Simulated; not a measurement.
MgS:
```yaml
crystal:
  lattice:
    - [0.00000, 2.59704, 2.59704]
    - [2.59704, 0.00000, 2.59704]
    - [2.59704, 2.59704, 0.00000]
  atoms:
    - { symbol: Mg, position: [0.50000, 0.50000, 0.50000] }
    - { symbol: S, position: [0.00000, 0.00000, 0.00000] }
```

Relaxed with the unnamed program at the HSE06 level (PAW). Indices refer to the conventional cell of Fm-3m, a = b = c = 5.194 Å, α = β = γ = 90.00°.

Task: Simulate the powder diffraction pattern (Mo Kα, λ = 0.71073 Å; lines above 1 %) up to 2θ = 45°.

Result: Simulated powder pattern, Mo Kα, λ = 0.71073 Å (kinematic, ideal powder, no thermal factors, no anomalous dispersion; the 30 strongest lines at most, above 1 %, up to 2θ = 45°):

```
2θ (°)  d (Å)  I/Imax (%)    hkl
------  -----  ----------  -----
13.61   2.999         3.6  (111)
15.73   2.597         100  (200)
22.32   1.836          72  (220)
27.42   1.499          25  (222)
31.77   1.299          12  (400)
35.63   1.161          32  (420)
39.17   1.060          23  (422)
```

The HSE06 relaxation kept the symmetry of its start. The volume had moved by -30 % in the PBEsol relaxation before it, which started from a tenorite-type cell and ended in this rock-salt structure.

Potentials: the later of the program's two PAW sets.
